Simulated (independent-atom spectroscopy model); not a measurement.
# X-ray reflectivity of Cr / Si / ZrO₂ / SiO₂

Model calculation of the specular X-ray reflectivity by Parratt recursion with Névot-Croce roughness and Henke factors; no beam divergence or background; θ is the grazing angle of incidence, not 2θ. Photon energy 17479.3 eV; layers from the top.

```
layer  density (g/cm³)  thickness (nm)  roughness of its top (nm)
   Cr             6.76            7.76                       0.52
   Si             2.04            3.06                       0.73
 ZrO₂             4.99            9.41                       0.66
 SiO₂              2.2       substrate                       0.97
```

```tsv
θ (°)	log₁₀ R
0.07	-0.01
0.09	-0.02
0.11	-0.03
0.13	-0.07
0.15	-0.33
0.17	-0.68
0.19	-0.56
0.21	-0.67
0.23	-0.97
0.25	-1.40
0.27	-1.79
0.29	-2.16
0.31	-3.02
0.33	-3.24
0.35	-2.39
0.37	-2.18
0.39	-2.21
0.41	-2.37
0.43	-2.56
0.45	-2.72
0.47	-2.90
0.49	-3.24
0.51	-3.88
0.53	-4.28
0.55	-3.78
0.57	-3.62
0.59	-3.66
0.61	-3.77
0.63	-3.82
0.65	-3.83
0.67	-3.89
0.69	-4.01
0.71	-4.14
0.73	-4.21
0.75	-4.28
0.77	-4.41
0.79	-4.64
0.81	-4.95
0.83	-5.13
0.85	-5.06
```

The reflectivity stays below one half from 0.15° on. Away from its ends the grid shows 4 minima deeper than 0.02 in log₁₀ R, and log₁₀ R is -5.1 at 0.85°.
